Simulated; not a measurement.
Input:

K2ZnI4:
```
CELL_PARAMETERS angstrom
      7.86548     0.00000     0.00000
      0.00000     8.16923     0.00000
     -2.98830     0.00000     9.15894
ATOMIC_POSITIONS crystal
  K  0.21972 0.25000 0.55361
  K  0.78028 0.75000 0.44639
  K  0.25664 0.25000 0.06568
  K  0.74336 0.75000 0.93432
  Zn 0.77766 0.25000 0.69881
  Zn 0.22234 0.75000 0.30119
  I  0.59427 0.25000 0.42176
  I  0.40573 0.75000 0.57824
  I  0.00282 0.00122 0.24221
  I  0.99718 0.99878 0.75779
  I  0.99718 0.50122 0.75779
  I  0.00282 0.49878 0.24221
  I  0.58365 0.25000 0.87548
  I  0.41635 0.75000 0.12452
```

This is the r²SCAN-relaxed structure.

Question: All from r²SCAN in a plane-wave PAW code, unless another level is named. Predict the Bader charges.

Answer: K +0.85 to +0.86, Zn +0.81, I -0.64 to -0.63 e.

Space group P2_1/m. The workflow started from a Materials Project entry (that database holds measured and hypothetical structures alike); the Crystallography Open Database copy checked does not list it. Its standing as an ambient phase is unchecked. The r²SCAN relaxation kept the symmetry of its start; whether a distortion lowers the energy is not shown. Scalar-relativistic: spin–orbit coupling is off unless named, which matters more the heavier the elements.

Potentials: the later of the program's two PAW sets.
